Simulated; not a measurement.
**Sc started on a Ti site in rutile TiO2, 72 atoms, charge 0**

The calculation used DFT, r2SCAN, PAW, plane waves.

Input:

```yaml
crystal:
  lattice:
    - [9.182828, 0.000000, 0.000000]
    - [0.000000, 9.182828, 0.000000]
    - [0.000000, 0.000000, 8.816612]
  atoms:
    - { symbol: Ti, position: [0.999718, 0.999406, 0.001204] }
    - { symbol: Ti, position: [0.999865, 0.000081, 0.333084] }
    - { symbol: Ti, position: [0.000525, 0.000263, 0.665005] }
    - { symbol: Ti, position: [0.000338, 0.500468, 0.000040] }
    - { symbol: Ti, position: [0.000286, 0.499898, 0.333449] }
    - { symbol: Ti, position: [0.999562, 0.499623, 0.666870] }
    - { symbol: Ti, position: [0.500383, 0.000488, 0.000036] }
    - { symbol: Ti, position: [0.500240, 0.999820, 0.333459] }
    - { symbol: Ti, position: [0.499507, 0.999643, 0.666864] }
    - { symbol: Ti, position: [0.498946, 0.498762, 0.997962] }
    - { symbol: Ti, position: [0.501175, 0.501044, 0.668677] }
    - { symbol: Ti, position: [0.248431, 0.248234, 0.167794] }
    - { symbol: Ti, position: [0.250309, 0.250106, 0.500086] }
    - { symbol: Ti, position: [0.249673, 0.249850, 0.833489] }
    - { symbol: Ti, position: [0.252662, 0.748467, 0.165936] }
    - { symbol: Ti, position: [0.251591, 0.747446, 0.500621] }
    - { symbol: Ti, position: [0.248588, 0.751328, 0.833297] }
    - { symbol: Ti, position: [0.748585, 0.252547, 0.166009] }
    - { symbol: Ti, position: [0.747526, 0.251505, 0.500651] }
    - { symbol: Ti, position: [0.751663, 0.248266, 0.833309] }
    - { symbol: Ti, position: [0.749845, 0.749652, 0.166546] }
    - { symbol: Ti, position: [0.751724, 0.751498, 0.498829] }
    - { symbol: Ti, position: [0.750118, 0.750284, 0.833136] }
    - { symbol: Sc, position: [0.500006, 0.499926, 0.333329], spin: 1 }
    - { symbol: O, position: [0.151271, 0.151248, 0.998821] }
    - { symbol: O, position: [0.150213, 0.150276, 0.333589] }
    - { symbol: O, position: [0.151464, 0.151448, 0.667830] }
    - { symbol: O, position: [0.149353, 0.653603, 0.999131] }
    - { symbol: O, position: [0.152968, 0.651031, 0.333199] }
    - { symbol: O, position: [0.149358, 0.653538, 0.667777] }
    - { symbol: O, position: [0.653585, 0.149374, 0.999125] }
    - { symbol: O, position: [0.651032, 0.152966, 0.333198] }
    - { symbol: O, position: [0.653493, 0.149395, 0.667772] }
    - { symbol: O, position: [0.653054, 0.653042, 0.999853] }
    - { symbol: O, position: [0.658057, 0.658084, 0.333626] }
    - { symbol: O, position: [0.653192, 0.653173, 0.666736] }
    - { symbol: O, position: [0.346771, 0.346755, 0.999959] }
    - { symbol: O, position: [0.341844, 0.341895, 0.333064] }
    - { symbol: O, position: [0.346900, 0.346903, 0.666829] }
    - { symbol: O, position: [0.346456, 0.850631, 0.998774] }
    - { symbol: O, position: [0.348974, 0.847038, 0.333358] }
    - { symbol: O, position: [0.346364, 0.850657, 0.667434] }
    - { symbol: O, position: [0.850587, 0.346515, 0.998766] }
    - { symbol: O, position: [0.847035, 0.348981, 0.333340] }
    - { symbol: O, position: [0.850632, 0.346407, 0.667426] }
    - { symbol: O, position: [0.848501, 0.848482, 0.998853] }
    - { symbol: O, position: [0.849681, 0.849729, 0.333091] }
    - { symbol: O, position: [0.848684, 0.848690, 0.667853] }
    - { symbol: O, position: [0.097204, 0.401654, 0.166513] }
    - { symbol: O, position: [0.097416, 0.401931, 0.500092] }
    - { symbol: O, position: [0.099097, 0.403246, 0.833344] }
    - { symbol: O, position: [0.097816, 0.902187, 0.166222] }
    - { symbol: O, position: [0.097778, 0.902140, 0.500438] }
    - { symbol: O, position: [0.097810, 0.902132, 0.833328] }
    - { symbol: O, position: [0.601865, 0.398396, 0.153815] }
    - { symbol: O, position: [0.601563, 0.398087, 0.512832] }
    - { symbol: O, position: [0.599094, 0.400858, 0.833331] }
    - { symbol: O, position: [0.598054, 0.902569, 0.166530] }
    - { symbol: O, position: [0.598318, 0.902765, 0.500118] }
    - { symbol: O, position: [0.596725, 0.900900, 0.833280] }
    - { symbol: O, position: [0.401652, 0.097195, 0.166569] }
    - { symbol: O, position: [0.401927, 0.097402, 0.500041] }
    - { symbol: O, position: [0.403207, 0.099102, 0.833350] }
    - { symbol: O, position: [0.398422, 0.601868, 0.153867] }
    - { symbol: O, position: [0.398099, 0.601556, 0.512785] }
    - { symbol: O, position: [0.400760, 0.599193, 0.833330] }
    - { symbol: O, position: [0.902146, 0.097866, 0.166163] }
    - { symbol: O, position: [0.902086, 0.097821, 0.500475] }
    - { symbol: O, position: [0.902110, 0.097856, 0.833336] }
    - { symbol: O, position: [0.902577, 0.598054, 0.166577] }
    - { symbol: O, position: [0.902801, 0.598337, 0.500060] }
    - { symbol: O, position: [0.900900, 0.596786, 0.833272] }
  symmetry: { detect: false }
kpoints:
  mp_grid: { grid: [1, 1, 1], shift: [0.25, 0.25, 0.25] }
hamiltonian:
  xc: r2scan
magnetization:
  spin_polarized: true
scf:
  occupations: { method: fermi_dirac, width: 0.01 }
output:
  forces: true
  eigenvalues: true
  populations: true
  eigenstates: { kpoints: [[0.25, 0.25, 0.25]], e_range: [-6.0, 6.0], localisation: true }
```

Started with:

```sh
dft run in.yaml --threads 4 --pin off --max-ram 38950MiB --runs-dir r --events-out ev --progress --plain --backend cuda --devices 0, --max-vram 37GiB
```

Output (machine lines and repeated set-up lines are left out; […] marks rows cut from tables):

```
Pseudopotentials: kind: paw
Functional definition: r2SCAN
  parameter k0 = 0.174
  parameter k1 = 0.065
  parameter a1 = 4.9479
  exchange = r2scan_x(k0 = k0, k1 = k1, a1 = a1)
  correlation = r2scan_c
Crystal: 72 atoms, lattice volume = 743.455 Å³
Basis set: ecut = 500 eV, 18861 PW (Γ), exchange–correlation on 288×288×288 points (64 copies of the dense FFT grid, shifted against one another)
Bands: 360, of which v1, the nominal top of the filled ones, is band 288 counted from 1 (287 counted from 0)
Symmetry: 1 space group operations
k-points: 1
Non-local potential: Ti, projectors of the file, l = 0: 3, l = 1: 2, l = 2: 3, l = 3: 1
Non-local potential: Sc, projectors of the file, l = 0: 3, l = 1: 2, l = 2: 3, l = 3: 1
Non-local potential: O, projectors of the file, l = 0: 2, l = 1: 2, l = 2: 1
PAW form: soft (Blöchl's): semilocal exchange-correlation on the pseudo side does not see the compensation charge
PAW frozen core: Ti, regenerated for the run's functional (the file was generated under x = pbe(κ = 0.804, μ = 0.2195149727645171), c = pbe(β = 0.06672455060314922))
PAW frozen core: Sc, regenerated for the run's functional (the file was generated under x = pbe(κ = 0.804, μ = 0.2195149727645171), c = pbe(β = 0.06672455060314922))
PAW frozen core: O, regenerated for the run's functional (the file was generated under x = pbe(κ = 0.804, μ = 0.2195149727645171), c = pbe(β = 0.06672455060314922))
PAW one-centre angular grid: Ti, 590 points (default); XC on 160 Gauss nodes
PAW one-centre angular grid: Sc, 590 points (default); XC on 160 Gauss nodes
PAW one-centre angular grid: O, 302 points (default); XC on 160 Gauss nodes
Initial density: superposition of atomic densities (chi_scale 0.1, normalization cell, long waves kept (reshape's long-wave potential 0.08 eV rms))
Starting moments: Σ|m| = 1 μB on 1 of 72 sites
Initial wavefunctions: pseudopotential atomic-orbital guess
Functional: x = r2scan, c = r2scan; τ floored in thin density (d = 2e-4 eV/Å³)
SCF iter   1: F=—  HF=-87145.615169 eV  |F-HF|=—  |Δ(HF+E_count)|=         —  Δρ=4.12e-2 (↑4.02e-2 ↓4.12e-2)  dr2=4.90e1  dr2_τ=2.17e0  dr2_m=2.66e-1  M=0.040 μB ∫|m|=0.286 μB  β_m=0.31  ethr=3.10e-3  ⟨swp⟩=4.0  Hψ=2567  notcnv=0  defer=3
Mixer restart at iter 1: flushing history
preconditioner: auto → Kerker (q_TF=auto, 2.614 Å⁻¹)  [metal: Δε(μ)=0.002 eV  Ē_g=10.852 eV  σ=0.010 eV  W_gap=0.04  n_scr=234 (ndim 8)  ℏωp=26.7 eV  f_vac=0.000  D(μ)=49.92/eV (n_scr^D=504)]
spin=Collinear: Kerker preconditioning applied to the charge; magnetization (m = ρ↑ − ρ↓) channel mixes plain (no charge-response kernel on spin).
SCF iter   2: F=—  HF=-87143.900568 eV  |F-HF|=—  |Δ(HF+E_count)|=    1.71e0  Δρ=2.47e-2 (↑2.38e-2 ↓2.47e-2)  dr2=1.57e1  dr2_τ=2.42e-1  dr2_m=1.38e-1  M=0.038 μB ∫|m|=0.241 μB  β_m=0.32  ethr=3.10e-3  ⟨swp⟩=2.0  Hψ=1191  notcnv=0  defer=131  κ⁻¹=1.0e0(r=1)
SCF iter   3: F=—  HF=-87145.132798 eV  |F-HF|=—  |Δ(HF+E_count)|=    1.23e0  Δρ=1.62e-2 (↑1.56e-2 ↓1.62e-2)  dr2=5.97e0  dr2_τ=7.86e-2  dr2_m=4.25e-2  M=0.036 μB ∫|m|=0.170 μB  β_m=0.38  ethr=2.73e-3  ⟨swp⟩=2.0  Hψ=1019  notcnv=0  defer=131  κ⁻¹=6.8e-2(r=2)
SCF iter   4: F=—  HF=-87145.624536 eV  |F-HF|=—  |Δ(HF+E_count)|=   4.92e-1  Δρ=8.81e-3 (↑8.63e-3 ↓8.81e-3)  dr2=2.23e0  dr2_τ=2.40e-2  dr2_m=4.69e-3  M=0.046 μB ∫|m|=0.114 μB  β_m=0.30  ethr=1.04e-3  ⟨swp⟩=2.0  Hψ=733  notcnv=0  defer=131  κ⁻¹=2.4e-2(r=3)
SCF iter   5: F=—  HF=-87145.597223 eV  |F-HF|=—  |Δ(HF+E_count)|=   2.73e-2  Δρ=3.40e-3 (↑3.24e-3 ↓3.40e-3)  dr2=2.63e-1  dr2_τ=4.58e-3  dr2_m=8.27e-3  M=0.084 μB ∫|m|=0.120 μB  β_m=0.30  ethr=3.87e-4  ⟨swp⟩=2.5  Hψ=1050  notcnv=0  defer=131  κ⁻¹=3.9e-4(r=4)
SCF iter   6: F=—  HF=-87145.664110 eV  |F-HF|=—  |Δ(HF+E_count)|=         —  Δρ=1.82e-3 (↑1.82e-3 ↓1.70e-3)  dr2=9.25e-2  dr2_τ=1.46e-3  dr2_m=1.65e-3  M=0.199 μB ∫|m|=0.229 μB  β_m=0.30  ethr=4.57e-5  ⟨swp⟩=3.0  Hψ=842  notcnv=0  defer=132  κ⁻¹=3.9e-4(r=4)
SCF iter   7: F=—  HF=-87145.675947 eV  |F-HF|=—  |Δ(HF+E_count)|=   1.18e-2  Δρ=1.36e-3 (↑1.36e-3 ↓1.19e-3)  dr2=5.62e-2  dr2_τ=6.50e-4  dr2_m=1.44e-3  M=0.295 μB ∫|m|=0.331 μB  β_m=0.31  ethr=1.61e-5  ⟨swp⟩=2.0  Hψ=732  notcnv=0  defer=132  κ⁻¹=2.1e-4(r=5)
SCF iter   8: F=—  HF=-87145.680952 eV  |F-HF|=—  |Δ(HF+E_count)|=   5.01e-3  Δρ=1.02e-3 (↑9.50e-4 ↓1.02e-3)  dr2=1.13e-2  dr2_τ=2.43e-4  dr2_m=4.97e-3  M=0.647 μB ∫|m|=0.734 μB  β_m=0.39  ethr=9.78e-6  ⟨swp⟩=2.0  Hψ=1084  notcnv=0  defer=132  κ⁻¹=1.1e-5(r=6)
SCF iter   9: F=—  HF=-87145.687872 eV  |F-HF|=—  |Δ(HF+E_count)|=   6.92e-3  Δρ=9.66e-4 (↑8.50e-4 ↓9.66e-4)  dr2=5.56e-3  dr2_τ=1.34e-4  dr2_m=5.14e-3  M=0.890 μB ∫|m|=1.075 μB  β_m=1.00  ethr=1.97e-6  ⟨swp⟩=2.5  Hψ=1055  notcnv=0  defer=132  κ⁻¹=3.7e-6(r=7)
SCF iter  10: F=—  HF=-87145.693736 eV  |F-HF|=—  |Δ(HF+E_count)|=   5.86e-3  Δρ=2.45e-4 (↑2.45e-4 ↓2.17e-4)  dr2=2.26e-3  dr2_τ=2.50e-5  dr2_m=1.71e-4  M=0.993 μB ∫|m|=1.462 μB  β_m=1.00  ethr=9.68e-7  ⟨swp⟩=2.0  Hψ=1119  notcnv=0  defer=132  κ⁻¹=2.4e-6(r=8)
SCF iter  11: F=—  HF=-87145.694426 eV  |F-HF|=—  |Δ(HF+E_count)|=   6.90e-4  Δρ=1.78e-4 (↑1.78e-4 ↓1.54e-4)  dr2=1.59e-3  dr2_τ=1.05e-5  dr2_m=2.46e-5  M=0.993 μB ∫|m|=1.491 μB  β_m=1.00  ethr=3.92e-7  ⟨swp⟩=1.0  Hψ=720  notcnv=0  defer=132  κ⁻¹=1.2e-5(r=8)
SCF iter  12: F=—  HF=-87145.694901 eV  |F-HF|=—  |Δ(HF+E_count)|=   4.75e-4  Δρ=1.17e-4 (↑1.17e-4 ↓1.17e-4)  dr2=5.73e-4  dr2_τ=4.71e-6  dr2_m=4.08e-5  M=0.994 μB ∫|m|=1.526 μB  β_m=1.00  ethr=2.77e-7  ⟨swp⟩=2.0  Hψ=1103  notcnv=0  defer=132  κ⁻¹=2.1e-5(r=8)
SCF iter  13: F=—  HF=-87145.694685 eV  |F-HF|=—  |Δ(HF+E_count)|=   2.16e-4  Δρ=7.27e-5 (↑7.27e-5 ↓6.00e-5)  dr2=1.11e-4  dr2_τ=1.85e-6  dr2_m=3.34e-6  M=0.996 μB ∫|m|=1.576 μB  β_m=1.00  ethr=9.97e-8  ⟨swp⟩=2.0  Hψ=1055  notcnv=0  defer=132  κ⁻¹=1.2e-5(r=8)
SCF iter  14: F=—  HF=-87145.694801 eV  |F-HF|=—  |Δ(HF+E_count)|=   1.16e-4  Δρ=4.47e-5 (↑4.10e-5 ↓4.47e-5)  dr2=3.93e-5  dr2_τ=6.39e-7  dr2_m=1.08e-6  M=0.996 μB ∫|m|=1.570 μB  β_m=1.00  ethr=1.94e-8  ⟨swp⟩=2.0  Hψ=1107  notcnv=0  defer=132  κ⁻¹=1.6e-4(r=8)
SCF iter  15: F=—  HF=-87145.694942 eV  |F-HF|=—  |Δ(HF+E_count)|=   1.40e-4  Δρ=1.77e-5 (↑1.77e-5 ↓1.70e-5)  dr2=6.78e-6  dr2_τ=1.15e-7  dr2_m=2.54e-7  M=0.995 μB ∫|m|=1.548 μB  β_m=1.00  ethr=6.83e-9  ⟨swp⟩=2.0  Hψ=1113  notcnv=0  defer=132  κ⁻¹=4.9e-5(r=8)
SCF iter  16: F=—  HF=-87145.694956 eV  |F-HF|=—  |Δ(HF+E_count)|=   1.43e-5  Δρ=1.21e-5 (↑1.18e-5 ↓1.21e-5)  dr2=2.78e-6  dr2_τ=6.13e-8  dr2_m=1.85e-8  M=0.994 μB ∫|m|=1.540 μB  β_m=1.00  ethr=1.18e-9  ⟨swp⟩=2.0  Hψ=1109  notcnv=0  defer=132  κ⁻¹=3.3e-5(r=8)
SCF iter  17: F=—  HF=-87145.694959 eV  |F-HF|=—  |Δ(HF+E_count)|=   2.80e-6  Δρ=4.68e-6 (↑4.68e-6 ↓4.14e-6)  dr2=6.57e-7  dr2_τ=6.93e-9  dr2_m=1.24e-8  M=0.994 μB ∫|m|=1.538 μB  β_m=1.00  ethr=4.83e-10  ⟨swp⟩=2.0  Hψ=1228  notcnv=0  defer=132  κ⁻¹=5.7e-6(r=8)
SCF iter  18: F=—  HF=-87145.694959 eV  |F-HF|=—  |Δ(HF+E_count)|=   1.94e-7  Δρ=3.02e-6 (↑2.69e-6 ↓3.02e-6)  dr2=2.79e-7  dr2_τ=3.49e-9  dr2_m=4.55e-9  M=0.994 μB ∫|m|=1.538 μB  β_m=1.00  ethr=1.14e-10  ⟨swp⟩=2.0  Hψ=1103  notcnv=0  defer=132  κ⁻¹=1.9e-5(r=8)
SCF iter  19: F=—  HF=-87145.694959 eV  |F-HF|=—  |Δ(HF+E_count)|=   1.83e-7  Δρ=1.69e-6 (↑1.66e-6 ↓1.69e-6)  dr2=9.65e-8  dr2_τ=1.34e-9  dr2_m=1.63e-9  M=0.994 μB ∫|m|=1.538 μB  β_m=1.00  ethr=4.85e-11  ⟨swp⟩=2.0  Hψ=1002  notcnv=0  defer=132  κ⁻¹=1.7e-5(r=8)
SCF iter  20: F=-87145.694959 eV  HF=-87145.694959 eV  |F-HF|=4.79e-9  |Δ(HF+E_count)|=   1.03e-7  Δρ=9.81e-7 (↑9.81e-7 ↓8.99e-7)  dr2=2.74e-8  dr2_τ=3.04e-10  dr2_m=2.69e-10  M=0.994 μB ∫|m|=1.539 μB  ethr=1.68e-11  ⟨swp⟩=8.5  Hψ=3266  notcnv=0
SCF 1 converged in 20 iterations: F = -87145.694959 eV  dr2 = 2.74e-8
  greatest PAW one-centre occupation: 1.000 electrons in one spin orbital (limit 2), on the Ti atom at site 9 (counted from 0), in its partial waves of l = 1
this state was not tested for a lower state beside it, because the mixer in use, unlike msr1, does not test its closes by its own steps (another_mixer; see scf.mixing.algorithm and scf.lower_state_search)
NSCF: frozen V_eff on 1 k-points
SCF converged after 20 iterations
Magnetization: 0.9945 μB (287.9972 up, 287.0028 down)
Absolute magnetization: 1.5388 μB (∫|ρ↑−ρ↓|, with the PAW one-centre terms)
Spin contamination: 0.0029 ħ² per cell (⟨S²⟩ above its minimum at these occupations)
Per-site moments (μB) at R_I (Å): [(-0.006870195521798894, 0.7961569224908986), (-0.005961441876631565, 0.8017104739985811), (-0.006852493050148997, 0.7950251879064651), (-0.007051841779565808, 0.8003786542946714), (-0.005360552085656881, 0.8002359953625456), (-0.007065895217334683, 0.8008550548701352), (-0.007058889078585402, 0.8005452277249644), (-0.005362456309685768, 0.8003445823780815), (-0.0
Free energy (F): -87145.694959 eV
Harris-Foulkes:  -87145.694959 eV  (|F-HF|=4.79e-9)
Internal energy: -87145.694580 eV  (E = F + TS)
E sigma→0 (E₀):  -87145.694769 eV
Entropy (-TS):   -0.000380 eV (-0.005 meV/atom)
Fermi energy:    8.733192 eV
--- Per-component energies (eV) ---
  E_band       = -5168.586030
  E_kinetic    = 15029.569611
  E_local      = -36754.542635  (includes V_loc(G=0)·N_el)
  E_nonlocal   = 2379.826472
  E_hartree    = 13944.307288
  E_xc         = -5808.301737
  E_vxc        = -8336.475916  (∫ρ·V_xc dr)
  E_paw        = -32880.645395  (= ΣΔE_a)
  E_vpaw       = -5923.246080  (= ΣTr[D̂ρ^β])
  E_aug_tail   = 0.056523  (compensation charges beyond the density's cutoff)
  E_vtau       = 547.615817  (kinetic-family band-sum trace: ∫τ·v_τ [+ j·A + Jᵃ·Aᵃ] dr)
  E_ewald      = -43048.363536
  E_core_change = -7.601170  (= ΣΔE_core)
  E_smearing   = -0.000380  (= −TS)
  E_closure    = -0.000000  (closes the sum)
  Σ components = -87145.694959   (vs F -87145.694959, Δ=0.00e0)
--- Forces (eV/Å), atoms counted from 1 ---
  atom   1  Ti    -0.00207664     0.00195766    -0.00306797
  atom   2  Ti     0.00309646    -0.00181274     0.00443905
  atom   3  Ti    -0.00173320     0.00193696     0.00789267
  atom   4  Ti    -0.00315958    -0.00075027     0.00232930
  atom   5  Ti    -0.00341917     0.00014009    -0.00161280
  atom   6  Ti    -0.00032322     0.00108602    -0.00811012
  atom   7  Ti    -0.00154007    -0.00102964     0.00249557
  atom   8  Ti    -0.00187642     0.00382053    -0.00282868
  atom   9  Ti     0.00113135     0.00230923    -0.00684847
  atom  10  Ti     0.00363792     0.00313370     0.03310532
  atom  11  Ti    -0.00333630    -0.00469875    -0.03133626
  atom  12  Ti     0.01005269     0.00850043     0.01812915
  atom  13  Ti     0.00171885     0.00105419    -0.02119491
  atom  14  Ti    -0.00000706    -0.00109894     0.00111099
  atom  15  Ti     0.00357149    -0.00804328    -0.01439210
  atom  16  Ti     0.00699791    -0.00294076     0.01263241
  atom  17  Ti     0.00323327    -0.00135435    -0.00149035
  atom  18  Ti    -0.00930169     0.00403316    -0.01680047
  atom  19  Ti    -0.00396558     0.00800644     0.01221571
  atom  20  Ti    -0.00388494     0.00471665    -0.00107096
  atom  21  Ti    -0.00318242    -0.00303106     0.02337044
  atom  22  Ti    -0.00890038    -0.00889994    -0.01434201
  atom  23  Ti     0.00031934     0.00117022     0.00183249
  atom  24  Sc    -0.00176025     0.00249147    -0.00115799
  atom  25  O     -0.01089655    -0.00965234     0.00603828
  atom  26  O     -0.01020360    -0.01117504     0.00357322
  atom  27  O     -0.01139240    -0.01061513     0.00531079
  atom  28  O     -0.01250921    -0.00652987     0.00199630
  atom  29  O      0.00162738    -0.01095451     0.00691002
  atom  30  O     -0.01406658    -0.00876147     0.00609848
  atom  31  O     -0.00800082    -0.01338026     0.00123508
  atom  32  O     -0.00994998     0.00054357     0.00732020
  atom  33  O     -0.00854590    -0.01509688     0.00786333
  atom  34  O     -0.00817861    -0.00696814    -0.00266500
  atom  35  O      0.02283773     0.02124674     0.00372466
  atom  36  O     -0.00617837    -0.00510030     0.00808281
  atom  37  O      0.00551784     0.00726548    -0.01218733
  atom  38  O     -0.01927894    -0.02152651    -0.00881491
  atom  39  O      0.00844321     0.00910547    -0.00100764
  atom  40  O      0.00774813     0.01411426    -0.00202828
  atom  41  O      0.01037349    -0.00228597    -0.00219719
  atom  42  O      0.00706160     0.01140522     0.00358026
  atom  43  O      0.01552517     0.00794578    -0.00235273
  atom  44  O     -0.00103791     0.00955502    -0.00057131
  atom  45  O      0.01180418     0.00713210     0.00510223
  atom  46  O      0.01094501     0.01186237    -0.00780352
  atom  47  O      0.01058195     0.01037570    -0.00585907
  atom  48  O      0.01089086     0.01141168    -0.00855841
  atom  49  O      0.00769424    -0.00619892    -0.00197134
  atom  50  O      0.00628540    -0.00743866     0.00382967
  atom  51  O      0.00724470    -0.01180768     0.00145028
  atom  52  O      0.01037645    -0.00849615     0.00139542
  atom  53  O      0.00791905    -0.01016875    -0.00600915
  atom  54  O      0.01340813    -0.01333389    -0.00165858
  atom  55  O      0.02812606    -0.02760767     0.01104488
  atom  56  O      0.02624494    -0.02634086    -0.01086182
  atom  57  O      0.00296418    -0.00274626    -0.00164092
  atom  58  O      0.00833204    -0.00688146    -0.00281219
  atom  59  O      0.00678413    -0.00730320     0.00237048
  atom  60  O      0.01331990    -0.00917165     0.00010135
  atom  61  O     -0.00603733     0.00755791    -0.00187538
  atom  62  O     -0.00702992     0.00656719     0.00428034
  atom  63  O     -0.01147443     0.00864253     0.00067282
  atom  64  O     -0.02925756     0.02938222     0.00758831
  atom  65  O     -0.02907170     0.02871085    -0.00805938
  atom  66  O      0.00446075    -0.00419788    -0.00127538
  atom  67  O     -0.00699113     0.00888856     0.00131441
  atom  68  O     -0.00798566     0.00615561    -0.00474596
  atom  69  O     -0.01065344     0.01032980    -0.00163782
  atom  70  O     -0.00596719     0.00786398    -0.00330479
  atom  71  O     -0.00803824     0.00589375     0.00318031
  atom  72  O     -0.00905287     0.01108000     0.00052658
  max |Σ_I F_I| component: 1.05e-5 eV/Å
--- Band table (eV) ---
  k-point 0 ↑: bands = ["-50.2303", "-50.2300", "-50.1966", "-50.1961", "-50.1756", "-50.1752", "-50.1748", "-50.1741", "-50.1568", "-50.1565", "-50.1556", "-50.1553", "-50.1379", "-50.1378", "-50.1361", "-50.1358", "-50.1190", "-50.1189", "-50.1082", "-50.0893", "-50.0612", "-50.0033", "-49.9783", "-40.3101", "-25.7159", "-25.7048", "-25.6668", "-25.6636", "-25.6451", "-25.6441", "-25.5950", "-25 …
  k-point 0 ↓: bands = ["-50.2404", "-50.2400", "-50.2089", "-50.2084", "-50.1876", "-50.1872", "-50.1867", "-50.1859", "-50.1694", "-50.1691", "-50.1674", "-50.1670", "-50.1504", "-50.1503", "-50.1476", "-50.1473", "-50.1315", "-50.1315", "-50.1203", "-50.1014", "-50.0722", "-50.0136", "-49.9887", "-40.3126", "-25.7250", "-25.7139", "-25.6757", "-25.6724", "-25.6547", "-25.6537", "-25.6050", "-25 …
--- Löwdin populations: 72 sites ---
  site symbol       q [e]    m [muB]
     0     Ti     10.5490    -0.0135
     1     Ti     10.5537    -0.0116
     2     Ti     10.5491    -0.0135
     3     Ti     10.5478    -0.0137
     4     Ti     10.5448    -0.0104
     5     Ti     10.5478    -0.0137
     6     Ti     10.5478    -0.0137
     7     Ti     10.5448    -0.0104
     8     Ti     10.5478    -0.0137
     9     Ti     10.5589    -0.0115
    10     Ti     10.5589    -0.0115
    11     Ti     10.5469    -0.0109
    12     Ti     10.5476    -0.0111
    13     Ti     10.5498    -0.0148
    14     Ti     10.5492    -0.0126
    15     Ti     10.5491    -0.0126
    16     Ti     10.5475    -0.0147
    17     Ti     10.5491    -0.0126
    18     Ti     10.5492    -0.0126
    19     Ti     10.5474    -0.0148
    20     Ti     10.5476    -0.0111
    21     Ti     10.5469    -0.0109
    22     Ti     10.5498    -0.0148
    23     Sc      9.7713    -0.0042
    24      O      6.6831     0.0300
    25      O      6.6788     0.0236
    26      O      6.6828     0.0290
[…]
    46      O      6.6788     0.0235
    47      O      6.6830     0.0301
    48      O      6.6840     0.0234
    49      O      6.6843     0.0218
    50      O      6.6812     0.0329
    51      O      6.6902     0.0271
    52      O      6.6902     0.0272
    53      O      6.6845     0.0349
    54      O      6.6745     0.0255
    55      O      6.6746     0.0255
    56      O      6.6900     0.0254
    57      O      6.6844     0.0219
    58      O      6.6840     0.0234
    59      O      6.6813     0.0330
    60      O      6.6841     0.0236
    61      O      6.6844     0.0219
    62      O      6.6812     0.0331
    63      O      6.6747     0.0257
    64      O      6.6747     0.0256
    65      O      6.6901     0.0254
    66      O      6.6903     0.0273
    67      O      6.6903     0.0274
    68      O      6.6847     0.0352
    69      O      6.6844     0.0220
    70      O      6.6841     0.0235
    71      O      6.6812     0.0331
  spilling = 0.003344 (of n_electrons = 575.000000)
```

Total energies depend on the potentials used, so only differences within one code and one set of settings carry meaning.

The atoms are those of an earlier PBEsol relaxation. One k point and one spin start were run, so the state needn't be the lowest, and an added charge can sit in a band of the host.

Time: 12 s of wall time on one NVIDIA H100 with 4 processor threads, on a host shared with other runs; peak host memory 2.5 GiB.
